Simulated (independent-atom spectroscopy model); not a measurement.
## Angle-resolved photoemission from 1.4 nm TiN on GaN

Simulated: angle-resolved photoelectron peak ratio of a uniform film on a substrate, with effective attenuation lengths from TPP-2M inelastic mean free paths (nominal band gaps) corrected for elastic scattering by the single-scattering albedo, Dirac-Hartree-Slater cross sections, magic-angle geometry in the dipole approximation. Angles are from the surface normal. Film TiN (5.15 g/cm³) on GaN (6.15 g/cm³), photon energy 1486.7 eV, peaks Ti 2p3/2 (film) and Ga 2p3/2 (substrate).

Attenuation lengths: 1.65 nm for the film peak in the film, 0.705 nm for the substrate peak in the film and 0.707 nm in the substrate.

The ratio is R = R∞·[1 − exp(−d/(L_f cos θ))]/exp(−d/(L_s cos θ)), with L_f and L_s the first two lengths and R∞ = 0.6334 the ratio of the bulk signals, which holds the third.

```
emission angle (°)  film/substrate ratio
                 0                  2.63
                10                  2.74
                20                  3.11
                30                  3.91
                40                  5.66
                45                  7.33
                50                  10.2
                55                  15.6
```
